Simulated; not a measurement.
**Calculated ¹⁷O NMR of the central transition for Sr5B3BrO9**

Cell: a computed structure from the Materials Project (it need not be an observed phase).

```cif
data_structure
_symmetry_space_group_name_H-M 'P 1'
_symmetry_Int_Tables_number 1
_cell_length_a 8.8119
_cell_length_b 8.8119
_cell_length_c 7.6140
_cell_angle_alpha 90.000
_cell_angle_beta 90.000
_cell_angle_gamma 109.793
_cell_volume 556.30
loop_
_atom_site_label
_atom_site_type_symbol
_atom_site_fract_x
_atom_site_fract_y
_atom_site_fract_z
_atom_site_occupancy
Sr1 Sr 0.75709 0.75709 0.50000 1
Sr2 Sr 0.00580 0.26647 0.42727 1
Sr3 Sr 0.63619 0.36381 0.25000 1
Sr4 Sr 0.36338 0.63662 0.25000 1
Sr5 Sr 0.99420 0.73353 0.92727 1
Sr6 Sr 0.24291 0.24291 0.00000 1
Sr7 Sr 0.73353 0.99420 0.07273 1
Sr8 Sr 0.36381 0.63619 0.75000 1
Sr9 Sr 0.63662 0.36338 0.75000 1
Sr10 Sr 0.26647 0.00580 0.57273 1
B11 B 0.37255 0.37255 0.50000 1
B12 B 0.62745 0.62745 0.00000 1
B13 B 0.01386 0.58995 0.52752 1
B14 B 0.58995 0.01386 0.47248 1
B15 B 0.98614 0.41005 0.02752 1
B16 B 0.41005 0.98614 0.97248 1
Br17 Br 0.94131 0.05869 0.75000 1
Br18 Br 0.05869 0.94131 0.25000 1
O19 O 0.48889 0.48889 0.00000 1
O20 O 0.69492 0.68950 0.83945 1
O21 O 0.52164 0.13920 0.01319 1
O22 O 0.47836 0.86079 0.51319 1
O23 O 0.86079 0.47836 0.48681 1
O24 O 0.55581 0.15290 0.51315 1
O25 O 0.15290 0.55581 0.48685 1
O26 O 0.44419 0.84710 0.01315 1
O27 O 0.51111 0.51111 0.50000 1
O28 O 0.26781 0.97423 0.88662 1
O29 O 0.84710 0.44419 0.98685 1
O30 O 0.30508 0.31050 0.33945 1
O31 O 0.97423 0.26781 0.11338 1
O32 O 0.31050 0.30508 0.66055 1
O33 O 0.02577 0.73219 0.61338 1
O34 O 0.13920 0.52164 0.98681 1
O35 O 0.68950 0.69492 0.16055 1
O36 O 0.73219 0.02577 0.38662 1
```

Atoms are numbered from 1 in the order listed; like atoms form one site, named after its first atom.

All values are calculated (DFT, r2SCAN, plane waves and PAW, scalar-relativistic, 500 eV cutoff, Γ-centred 3×3×3 k-points, Fermi–Dirac smearing 0.02 eV), not measured.

¹⁷O has I = 5/2 and Q = -25.58 mb (Pyykkö 2018); at 14.1 T its Larmor frequency is ν₀ = 81.4 MHz. Only the quadrupole interaction is simulated: positions count from each site's isotropic chemical shift, and J coupling is left out, as are shift anisotropy and dipolar coupling, which fast spinning averages.

**Question.** Give C_Q, η, the quadrupolar product P_Q = |C_Q|(1 + η²/3)^½, the second-order isotropic shift and the breadth of the pattern (fast magic-angle spinning) for each O site.

**Answer.** 

```json
{"site": "O19", "first shell": "1 B at 1.40 Å; also 5 Sr at 2.49–2.74 Å", "C_Q (MHz)": "3.68", "η": "0.55", "P_Q (MHz)": "3.85", "δ_QIS (ppm)": "-13.4", "breadth (kHz)": "2.54"}
{"site": "O20", "first shell": "1 B at 1.39 Å; also 5 Sr at 2.62–3.14 Å", "C_Q (MHz)": "3.71", "η": "0.62", "P_Q (MHz)": "3.94", "δ_QIS (ppm)": "-14.1", "breadth (kHz)": "2.65"}
{"site": "O21", "first shell": "1 B at 1.41 Å; also 4 Sr at 2.61–2.90 Å", "C_Q (MHz)": "3.30", "η": "0.77", "P_Q (MHz)": "3.61", "δ_QIS (ppm)": "-11.8", "breadth (kHz)": "2.19"}
{"site": "O24", "first shell": "1 B at 1.39 Å; also 3 Sr at 2.48–2.66 Å", "C_Q (MHz)": "3.82", "η": "0.65", "P_Q (MHz)": "4.08", "δ_QIS (ppm)": "-15.1", "breadth (kHz)": "2.83"}
{"site": "O28", "first shell": "1 B at 1.39 Å; also 3 Sr at 2.41–2.64 Å", "C_Q (MHz)": "3.15", "η": "0.92", "P_Q (MHz)": "3.57", "δ_QIS (ppm)": "-11.6", "breadth (kHz)": "2.09"}
```

δ_QIS = −(ν_Q²/30ν₀²)[I(I+1) − 3/4](1 + η²/3) × 10⁶ ppm with ν_Q = 3|C_Q|/[2I(2I−1)]; it falls as 1/B₀² in ppm, and the breadth as 1/B₀ in kHz.

The largest force is 0.4 eV/Å, so the atoms aren't at the calculated equilibrium and relaxing them would move these values.

Cost: the run behind this (36 atoms in its input) took 2 min of wall time on one thread of Intel Xeon Platinum 8488C (Sapphire Rapids). Launch command: `dft run input.yaml --threads 1 --pin off --max-ram 2560MiB --backend cpu --events-out ev --progress --plain --runs-dir out`. The host was shared, so the time is rough. The program was a development build.
